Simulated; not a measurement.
LuAs (zincblende), relaxed with r2SCAN, was run in a plane-wave code under altered settings. All numbers are computed, without spin polarisation but where a row says otherwise.

```yaml
crystal:
  lattice:
    - [0.00000, 3.15538, 3.15538]
    - [3.15538, 0.00000, 3.15538]
    - [3.15538, 3.15538, 0.00000]
  atoms:
    - { symbol: Lu, position: [0.00000, 0.00000, 0.00000] }
    - { symbol: As, position: [0.25000, 0.25000, 0.25000] }
```

The base run's other keys:
```yaml
kpoints:
  mp_grid: { grid: [4, 4, 4] }
hamiltonian:
  xc: hse06
scf:
  occupations: { method: fixed }
  n_extra_bands: 4
```

It takes 18 iterations with 1243 plane waves at 420 eV and 8 k points, and leaves a mean stress of +1.06 GPa. The gap over this mesh is 2.373 eV. It ran on 4 threads of Arm Neoverse N1, on a shared host.

Outcomes, with energy and stress as changes against the base:
```tsv
setting	outcome	ΔF (meV/atom)	Δ mean stress (GPa)	gap on the mesh (eV)	iterations	wall time
PBE hybrid, exx coeff 0.75, omega 0.5 1/Å	converged	–	+0.6	2.598	21	22 s
PBE hybrid, exx coeff 0.2, omega 0.1 1/Å	converged	–	-0.1	2.468	15	17 s
scf.exx.singularity: wigner_seitz	converged	0.0	0.0	2.373	18	18 s
PBE hybrid, exx coeff 0.4, omega 0.5 1/Å	converged	–	+0.3	2.142	20	20 s
PBE hybrid, exx coeff -0.2, omega 0.1 1/Å	refused	–	–	–	–	0.04 s
basis.ecutrho_ratio: 8	converged	0.0	0.0	2.373	18	21 s
```
A dash marks a value that wasn't obtained or can't be compared. Stress is positive in compression. The base took 19 s.

- PBE hybrid, exx coeff 0.75, omega 0.5 1/Å. That is 75 % exact exchange, screened with ω = 0.5 1/Å, against HSE06's 25 % screened at 0.208 1/Å. The mean stress moves by +0.6 GPa and the gap on the mesh by +0.225 eV (to 2.598). Totals of different functionals aren't comparable.
- PBE hybrid, exx coeff 0.2, omega 0.1 1/Å. That is 20 % exact exchange, screened with ω = 0.1 1/Å, against HSE06's 25 % screened at 0.208 1/Å. The mean stress moves by -0.1 GPa and the gap on the mesh by +0.095 eV (to 2.468). Totals of different functionals aren't comparable. The program warns that on this mesh the truncation of the exchange isn't bounded, so part of the change can be an error of the mesh.
- PBE hybrid, exx coeff 0.4, omega 0.5 1/Å. That is 40 % exact exchange, screened with ω = 0.5 1/Å, against HSE06's 25 % screened at 0.208 1/Å. The mean stress moves by +0.3 GPa and the gap on the mesh by -0.231 eV (to 2.142). Totals of different functionals aren't comparable.
- PBE hybrid, exx coeff -0.2, omega 0.1 1/Å. The input is refused before any iteration. Error: invalid value for `hamiltonian.xc.exx.coeff`: must be finite and in (0, 1]; got -0.2

Within 1 meV an atom, 0.1 GPa and 0.005 eV of the base stay: scf.exx.singularity: wigner_seitz; basis.ecutrho_ratio: 8.

Spin-orbit coupling is left out.

The stress of a hybrid is loosely converged in these runs.

The meshes of the hybrids are coarse, so their gaps aren't converged to the digits shown.
